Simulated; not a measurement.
TaC:
```yaml
crystal:
  lattice:
    - [0.00000, 2.23120, 2.23120]
    - [2.23120, 0.00000, 2.23120]
    - [2.23120, 2.23120, 0.00000]
  atoms:
    - { symbol: Ta, position: [0.00000, 0.00000, 0.00000] }
    - { symbol: C, position: [0.50000, 0.50000, 0.50000] }
```

Relaxed with r²SCAN. Special points in fractions of this cell's reciprocal vectors: Γ (0.000, 0.000, 0.000); X (0.500, 0.000, 0.500); U (0.625, 0.250, 0.625); K (0.375, 0.375, 0.750); L (0.500, 0.500, 0.500); W (0.500, 0.250, 0.750).

Question: List the band energies nearest the Fermi level at these points for r²SCAN with spin–orbit coupling (plane waves, PAW).

Answer: In eV from the Fermi level; about four levels below and three above (degenerate sets whole), none deeper than 8.9 eV; points with the same levels are listed once.

```
k                    below                above
-  -----------------------  -------------------
Γ  -0.55 -0.55 -0.55 -0.55  0.73 0.73 0.73 0.73
X  -2.16 -2.16 -1.74 -1.74  2.65 2.65 4.01 4.01
U  -4.06 -4.06 -0.58 -0.58  3.25 3.25 4.18 4.18
L  -5.83 -5.83 -5.71 -5.71  2.82 2.82 2.85 2.85
W  -5.55 -5.55 -4.97 -4.97  1.67 1.67 1.71 1.71
```

Space group Fm-3m (rock salt). The r²SCAN relaxation kept the symmetry of its start. No spin polarisation was allowed.

Potentials: the earlier of the program's two PAW sets. The files were generated under PBE; for other functionals the program regenerates the frozen cores, and for LDA and PBEsol the local potential too.
